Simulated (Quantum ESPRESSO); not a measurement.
```xyz
14
Lattice="0.0000 4.0767 4.0767 4.0767 0.0000 4.0767 4.0767 4.0767 0.0000" Properties=species:S:1:pos:R:3 pbc="T T T"
Mg     3.0575     3.0575     1.0192
Mg     3.0575     1.0192     3.0575
Mg     1.0192     1.0192     1.0192
Mg     1.0192     3.0575     3.0575
Si     6.1150     6.1150     6.1150
Si     4.0767     4.0767     4.0767
O      5.0474     5.0474     3.1059
O      5.1443     7.0858     5.1443
O      3.1059     3.1059     3.1059
O      7.0858     5.1443     5.1443
O      5.0474     3.1059     5.0474
O      5.1443     5.1443     7.0858
O      3.1059     5.0474     5.0474
O      7.0858     7.0858     7.0858
```
The geometry is a computed Materials Project entry, not a measured one. It is Mg2SiO4 in Fd-3m; whether this form has been observed was not checked. Stability against distortions was not tested. Forces on the atoms reach 0.16 eV/Å at this level.

With PBE (a modified build of Quantum ESPRESSO; gradients by PAW reconstruction on its ground state; JTH PAW datasets, 22.5 Ha):

| quantity | PBE |
|---|---|
| Vzz O (a.u.) | 0.887 |

Cores are frozen. Against all-electron runs on small test molecules, this scheme's |Vzz| missed by −2 to +6 % on O. Mg had no test against all-electron runs.

Q: What does the LDA, on its own JTH datasets and the same geometry, give?

A: 
| quantity | LDA | LDA − PBE |
|---|---|---|
| Vzz O (a.u.) | 0.862 | -0.025 |
